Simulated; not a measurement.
CsSnBr$_{3}$ (cubic perovskite)

```yaml
crystal:
  lattice:
    - [5.76450, 0.00000, 0.00000]
    - [0.00000, 5.76450, 0.00000]
    - [0.00000, 0.00000, 5.76450]
  atoms:
    - { symbol: Cs, position: [0.00000, 0.00000, 0.00000] }
    - { symbol: Sn, position: [0.50000, 0.50000, 0.50000] }
    - { symbol: Br, position: [0.00000, 0.50000, 0.50000] }
    - { symbol: Br, position: [0.50000, 0.50000, 0.00000] }
    - { symbol: Br, position: [0.50000, 0.00000, 0.50000] }
```

Two coordinates are scanned: the volume, and the ratio of the stretch along z (the conventional c axis) to the stretch across it. Atoms keep their fractional coordinates.

Calculation: PBEsol (plane waves to 420 eV, PAW, scalar-relativistic). k mesh 6×6×6 (Γ-centred), Fermi-Dirac smearing 0.05 eV. Stress and pressure are positive under compression. The cubic perovskite is the phase that CsSnBr3 takes at about room temperature and above; on cooling it distorts. CsSnBr3 was relaxed with its symmetry unable to fall.

```tsv
σxx (GPa)	V/V₀ = 0.960	V/V₀ = 0.973	V/V₀ = 0.987	V/V₀ = 1.000	V/V₀ = 1.013	V/V₀ = 1.027	V/V₀ = 1.040
(c/a)/(c/a)₀ = 0.920	?	-0.61	-0.87	-1.11	-1.33	-1.53	-1.71
(c/a)/(c/a)₀ = 0.947	0.08	-0.23	-0.51	-0.76	-1.00	-1.22	-1.43
(c/a)/(c/a)₀ = 0.973	0.52	0.19	-0.11	-0.39	-0.65	-0.90	-1.12
(c/a)/(c/a)₀ = 1.000	0.98	0.63	0.30	0.00	-0.28	-0.55	-0.80
(c/a)/(c/a)₀ = 1.027	1.45	1.07	0.73	0.41	0.11	-0.18	-0.45
(c/a)/(c/a)₀ = 1.053	1.97	1.56	1.18	0.83	0.51	0.21	-0.07
(c/a)/(c/a)₀ = 1.080	2.53	2.08	1.67	1.29	0.94	0.61	?
```

### Question
Some entries are withheld; supply them.

### Answer

- (c/a)/(c/a)₀ = 0.920, V/V₀ = 0.960: -0.32
- (c/a)/(c/a)₀ = 1.080, V/V₀ = 1.040: 0.32

(Under strain, the slope of the energy per volume gives the stress and its curvature an elastic modulus.)
